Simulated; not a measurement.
Total density of states per atom from the unnamed program at the PBEsol level (PAW), in 0.25 eV bins, energy from the Fermi level:

```tsv
E (eV)	states/eV/atom
-7.85	0.00
-7.60	0.00
-7.35	0.00
-7.10	0.00
-6.85	0.00
-6.60	0.00
-6.35	0.00
-6.10	0.00
-5.85	0.00
-5.60	0.00
-5.35	0.00
-5.10	0.00
-4.85	0.00
-4.60	0.00
-4.35	0.00
-4.10	0.03
-3.85	0.16
-3.60	0.27
-3.35	0.43
-3.10	0.66
-2.85	0.70
-2.60	0.73
-2.35	0.56
-2.10	0.21
-1.85	0.59
-1.60	0.96
-1.35	1.33
-1.10	3.01
-0.85	2.30
-0.60	0.06
-0.35	23.1
-0.10	3.06
0.15	1.02
0.40	0.48
0.65	0.19
0.90	0.12
1.15	0.10
1.40	0.11
1.65	0.12
1.90	0.16
2.15	0.21
2.40	0.25
2.65	0.31
2.90	0.39
3.15	0.45
3.40	0.49
3.65	0.54
3.90	0.62
4.15	0.64
4.40	0.74
4.65	0.91
```

**Question.** Pick the material that matches.
A) As, A7 (α-As type)
B) YbSb, rock salt
C) YbAs, rock salt
D) CdO, rock salt

**Answer.** C, YbAs, rock salt. Within 0.5 eV of the Fermi level: Yb 4f 93 %. Projections are on Löwdin-orthogonalised atomic valence shells; empty p or d shells of many metals are not among them.

Space group Fm-3m (rock salt). The workflow started from an entry of the Crystallography Open Database (COD). Its standing as an ambient phase is unchecked. The cell was relaxed with PBEsol under the symmetry of its start; whether a distortion lowers the energy is not shown. The workflow began spin-polarised and lost its moments. The 4f shell is in the valence. No Hubbard U is applied. The tall 4f peak at the Fermi level belongs to this non-magnetic PBEsol state: in real YbAs, Yb is essentially trivalent, with one hole in a localised 4f shell and a local moment. Spin–orbit coupling is left out wherever it is not named.

Potentials: the later of the program's two PAW sets.
